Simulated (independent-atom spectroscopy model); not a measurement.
Model calculation of the refractive index n = 1 − δ + i β from Henke atomic scattering factors, independent atoms; the tables cover 30 eV to 30 keV.

The intended calculation: Al₈Zn₃CdS₁₆, density 3.285 g/cm³, photon energy 22162.9 eV.

Question: The run returned δ = 1.336e-07 and β = 1.376e-09. What was wrong with the input?

Answer: The density was typed ten times too small, and δ and β scale with it. The sound input gives δ = 1.336e-06 and β = 1.376e-08. The typed input was:

```yaml
formula: Al8Zn3CdS16
density: 0.3285   # g/cm3
photon_energy: 22162.9   # eV
```
